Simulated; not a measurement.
Unnamed-code input:

Unnamed-code input:
```yaml
crystal:
  lattice:
    - [1.4511926845, -2.5154388004, 0.0]
    - [1.4511926845, 2.5154388004, 0.0]
    - [0.0, 0.0, 4.8184639324]
  atoms:
    - { symbol: Au, position: [0.6665741213, 0.3334258787, 0.75] }
    - { symbol: Au, position: [0.3334258787, 0.6665741213, 0.25] }
kpoints:
  mp_grid: { grid: [16, 16, 9] }
  band_path:
    path:
      - [[0.0, 0.0, 0.0], [-0.5, 0.5, 0.0], [-0.3332075354, 0.6667924646, 0.0]]  # Γ-Y-C_0
      - [[0.3332075354, 0.3332075354, 0.0], [0.0, 0.0, 0.0], [0.0, 0.0, 0.5], [0.3332075354, 0.3332075354, 0.5]]  # Σ_0-Γ-Z-A_0
      - [[-0.3332075354, 0.6667924646, 0.5], [-0.5, 0.5, 0.5], [-0.5, 0.5, 0.0]]  # E_0-T-Y
      - [[0.0, 0.0, 0.0], [0.0, 0.5, 0.0], [0.0, 0.5, 0.5], [0.0, 0.0, 0.5], [-0.5, 0.5, 0.5]]  # Γ-S-R-Z-T
    npoints: 10
hamiltonian:
  xc: r2scan
  pseudopotentials: { kind: paw }
scf:
  n_extra_bands: 8
  convergence: { dr2_threshold: 0.0000000001 }
  occupations: { method: gaussian, width: 0.1 }
checkpoint: { write: metal.run }
output:
  forces: true
  stress: true
  eigenvalues: true
  cutoff_correction: 700 eV
  dos:
    e_range: [-15.0, 12.0]
    de: 0.05
    nscf_kmesh: { grid: [25, 25, 13] }
    projected: { site_lists: { cell: [Au] } }
```

Output (shortened):

```
Pseudopotentials: kind: paw
Pseudopotential: Au, paw, valence charge 19
Functional definition: r2SCAN
Crystal: 2 atoms, lattice volume = 35.179 Å³
Basis set: ecut = 500 eV, 893 PW (Γ), exchange–correlation on 96×96×144 points (64 copies of the dense FFT grid, shifted against one another)
Bands: 27, of which v1, the nominal top of the filled ones, is band 19 counted from 1 (18 counted from 0)
Symmetry: 8 space group operations
Space group: Cmcm (ITA 63), of the structure as read, at distance tolerance 3.3e-5 Å
k-points: 365 of 2304
PAW frozen core: Au, regenerated for the run's functional
Initial wavefunctions: pseudopotential atomic-orbital guess
Eigensolver: davidson
Functional: x = r2scan, c = r2scan; τ floored in thin density (d = 2e-4 eV/Å³)
SCF iter   1: F=—  HF=-26327.009932 eV  |F-HF|=—  |Δ(HF+E_count)|=         —  Δρ=1.51e-2  dr2=8.25e-2  dr2_τ=5.70e-3  ethr=1.77e-3  ⟨swp⟩=5.2  Hψ=39686  notcnv=0  defer=150
all-band conjugate gradients solve this SCF's bands
preconditioner: auto → Kerker (q_TF=auto, 2.764 Å⁻¹)
SCF iter   2: F=—  HF=-26326.992339 eV  |F-HF|=—  |Δ(HF+E_count)|=   1.76e-2  Δρ=6.06e-3  dr2=1.22e-2  dr2_τ=2.18e-3  ethr=2.17e-4  ⟨swp⟩=1.6  Hψ=13632  notcnv=0  defer=615
SCF iter   3: F=—  HF=-26326.992994 eV  |F-HF|=—  |Δ(HF+E_count)|=   6.55e-4  Δρ=2.16e-3  dr2=1.29e-3  dr2_τ=6.07e-5  ethr=3.20e-5  ⟨swp⟩=2.2  Hψ=12476  notcnv=0  defer=615
SCF iter   4: F=—  HF=-26326.993420 eV  |F-HF|=—  |Δ(HF+E_count)|=   4.25e-4  Δρ=6.07e-4  dr2=8.51e-5  dr2_τ=7.09e-6  ethr=3.39e-6  ⟨swp⟩=2.0  Hψ=15859  notcnv=0  defer=615
SCF iter   5: F=—  HF=-26326.993455 eV  |F-HF|=—  |Δ(HF+E_count)|=   3.57e-5  Δρ=1.78e-4  dr2=1.33e-5  dr2_τ=5.56e-7  ethr=2.24e-7  ⟨swp⟩=2.1  Hψ=13175  notcnv=0  defer=615
SCF iter   6: F=—  HF=-26326.993453 eV  |F-HF|=—  |Δ(HF+E_count)|=   2.47e-6  Δρ=3.37e-5  dr2=3.88e-7  dr2_τ=9.32e-9  ethr=3.49e-8  ⟨swp⟩=2.0  Hψ=12818  notcnv=0  defer=615
SCF iter   7: F=—  HF=-26326.993454 eV  |F-HF|=—  |Δ(HF+E_count)|=   9.93e-7  Δρ=9.03e-6  dr2=2.93e-8  dr2_τ=2.71e-9  ethr=1.02e-9  ⟨swp⟩=2.0  Hψ=13090  notcnv=0  defer=615
SCF iter   8: F=—  HF=-26326.993454 eV  |F-HF|=—  |Δ(HF+E_count)|=   2.20e-8  Δρ=2.48e-6  dr2=2.29e-9  dr2_τ=5.20e-11  ethr=7.70e-11  ⟨swp⟩=2.0  Hψ=12956  notcnv=0  defer=615
SCF iter   9: F=-26326.993454 eV  HF=-26326.993454 eV  |F-HF|=4.37e-11  |Δ(HF+E_count)|=   1.81e-9  Δρ=3.50e-7  dr2=4.10e-11  dr2_τ=9.96e-13  ethr=1.00e-12  ⟨swp⟩=7.5  Hψ=50553  notcnv=0
SCF 1 converged in 9 iterations: F = -26326.993454 eV  dr2 = 4.10e-11
NSCF: frozen V_eff on 114 k-points
NSCF: frozen V_eff on 1183 k-points
SCF converged after 9 iterations
Free energy (F): -26326.993454 eV
Harris-Foulkes:  -26326.993454 eV  (|F-HF|=4.37e-11)
Internal energy: -26326.988042 eV  (E = F + TS)
E sigma→0 (E₀):  -26326.990748 eV
Entropy (-TS):   -0.005412 eV (-2.706 meV/atom)
Estimated correction to a cutoff of 700 eV: -0.003037 eV
Fermi energy:    19.659378 eV
--- Per-component energies (eV) ---
  E_band       = -479.475465
  E_kinetic    = 1210.616018
  E_local      = -3515.916661  (includes V_loc(G=0)·N_el)
  E_nonlocal   = 152.050050
  E_hartree    = 1497.938425
  E_xc         = -435.865943
  E_vxc        = -612.997548  (∫ρ·V_xc dr)
  E_paw        = -19462.666190  (= ΣΔE_a)
  E_vpaw       = -750.932350  (= ΣTr[D̂ρ^β])
  E_aug_tail   = 0.001410  (compensation charges beyond the density's cutoff)
  E_vtau       = 41.826488  (kinetic-family band-sum trace: ∫τ·v_τ [+ j·A + Jᵃ·Aᵃ] dr)
  E_ewald      = -5772.792503
  E_core_change = -0.352647  (= ΣΔE_core)
  E_smearing   = -0.005412  (= −TS)
  E_closure    =  0.000000  (closes the sum)
  Σ components = -26326.993454   (vs F -26326.993454, Δ=0.00e0)
  [band-id]    e_kinetic+e_local+e_nonlocal+2·e_hartree+e_vxc+e_vpaw+e_augmentation_tail+e_vtau = -479.475743   (vs E_band -479.475465, Δ=-2.78e-4)
--- Forces (eV/Å), atoms counted from 1 ---
  atom   1  Au     0.00000000    -0.00013229     0.00000000
  atom   2  Au     0.00000000     0.00013229     0.00000000
  max |Σ_I F_I| component: 0.0 eV/Å
--- Stress (GPa, compression-positive) ---
        0.002903       0.000000       0.000000
        0.000000      -0.000159       0.000000
        0.000000       0.000000      -0.011139
  P = ⅓ Tr σ = -0.0028 GPa (-0.028 kbar)
  The stress holds the Pulay correction. Without it, at fixed plane waves, as pw.x and ABINIT print it: P = -0.0823 GPa
  The stress includes an estimate of the error left by incomplete SCF convergence (largest component 0.0004 GPa).
--- Band table (eV; the first three rows and the last of 365) ---
  k-point 0: bands = ["-87.8867", "-87.8766", "-38.8589", "-38.6886", "-38.6886", "-38.6631", "-38.6600", "-38.6598", "9.8907", "12.2759", "14.7355", "14.9450", "14.9553", "15.2599", "15.2680", "15.8516", "15.8564", "17.2488", "17.2501", "18.8771", "22.3976", "34.8613", "36.1868", "37.0398", "38.3603", "38.3834", "41.4715"]
  k-point 1: bands = ["-87.8864", "-87.8769", "-38.8531", "-38.6878", "-38.6877", "-38.6691", "-38.6608", "-38.6607", "9.9966", "12.2772", "14.7100", "14.9156", "14.9255", "15.2273", "15.2353", "15.9352", "15.9401", "17.2346", "17.2356", "18.1262", "23.3459", "34.6255", "36.3667", "36.7976", "38.2435", "38.2660", "41.4228"]
  k-point 2: bands = ["-87.8855", "-87.8777", "-38.8362", "-38.6862", "-38.6853", "-38.6852", "-38.6633", "-38.6632", "10.3050", "12.2603", "14.6478", "14.8637", "14.8731", "15.1417", "15.1496", "16.1428", "16.1477", "16.8438", "17.1832", "17.1832", "25.2327", "34.1924", "36.2494", "36.2834", "38.0744", "38.0955", "40.5955"]
  k-point 364: bands = ["-87.8739", "-87.8734", "-38.8650", "-38.8594", "-38.7257", "-38.7207", "-38.7155", "-38.7130", "12.5547", "12.7392", "13.6284", "13.7389", "15.8012", "16.2344", "16.7657", "17.3739", "17.6289", "17.6558", "20.0314", "20.5015", "23.5598", "23.6868", "33.0232", "33.2434", "33.5287", "34.2067", "36.9363"]
  band table: 27 of 27 bands, residual norms ≤ 1.0e-3 eV
```

Cost: roughly 90 core-seconds on shared cores.

Space group P6_3/mmc (hcp (Mg type)). The first step of the workflow began from a Materials Project structure, measured or hypothetical; the Crystallography Open Database files this formula in space group No. 194, but the cells were not matched. It is not the phase usual at ambient conditions (space group No. 225). The cell was relaxed with r²SCAN under the symmetry of its start; whether a distortion lowers the energy is not shown. Point labels and valley counts follow the cell and symmetry of the run, lower than the named group. Axis ratios of metals converge slowly with the k-mesh, so a and c are less sure than the volume. Scalar-relativistic: spin–orbit coupling is off unless named, which matters more the heavier the elements.

Potentials: the later of the program's two PAW sets.

The unnamed code is a plane-wave DFT program.
